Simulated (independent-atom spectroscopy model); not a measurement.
**X-ray reflectivity of LiNbO₃ / InP**

Model calculation of the specular X-ray reflectivity by Parratt recursion with Névot-Croce roughness and Henke factors; no beam divergence or background; θ is the grazing angle of incidence, not 2θ. Photon energy 8047.8 eV; layers from the top.

| layer | density (g/cm³) | thickness (nm) | roughness of its top (nm) |
| --- | --- | --- | --- |
| LiNbO₃ | 4.49 | 3.07 | 0.3 |
| InP | 4.81 | substrate | 0.25 |

```csv
θ (°),log₁₀ R
0.1,-0.02
0.15,-0.03
0.2,-0.04
0.25,-0.08
0.3,-0.32
0.35,-0.97
0.4,-1.37
0.45,-1.67
0.5,-1.92
0.55,-2.13
0.6,-2.33
0.65,-2.50
0.7,-2.67
0.75,-2.82
0.8,-2.95
0.85,-3.08
0.9,-3.20
0.95,-3.31
1,-3.41
1.05,-3.51
1.1,-3.60
1.15,-3.68
1.2,-3.75
1.25,-3.83
1.3,-3.90
1.35,-3.96
1.4,-4.03
1.45,-4.09
1.5,-4.15
1.55,-4.21
1.6,-4.28
1.65,-4.34
1.7,-4.41
1.75,-4.47
1.8,-4.54
1.85,-4.61
1.9,-4.68
1.95,-4.75
2,-4.82
2.05,-4.89
2.1,-4.96
2.15,-5.03
2.2,-5.10
2.25,-5.17
2.3,-5.23
2.35,-5.29
2.4,-5.35
2.45,-5.40
2.5,-5.45
2.55,-5.50
```

The reflectivity stays below one half from 0.3° on. Away from its ends the grid shows no minima deeper than 0.02 in log₁₀ R, and log₁₀ R is -5.5 at 2.55°.
